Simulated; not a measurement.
Given:

MgS:
Space group Fm-3m (No. 225); a = 5.2031 Å, b = 5.2031 Å, c = 5.2031 Å, α = 90.00°, β = 90.00°, γ = 90.00°

```tsv
atom	site	symmetry	x	y	z
Mg	4a	m-3m	0.0000	0.0000	0.0000
S	4b	m-3m	0.5000	0.5000	0.5000
```
(The calculation used a cell of 2 atoms; values per cell refer to that cell.)

This is the r²SCAN-relaxed structure.

Question: All from r²SCAN in a plane-wave PAW code, unless another level is named. Give the Bader charges.

Answer: Mg +1.71, S -1.71 e.

The r²SCAN relaxation kept the symmetry of its start.

Potentials: the later of the program's two PAW sets.
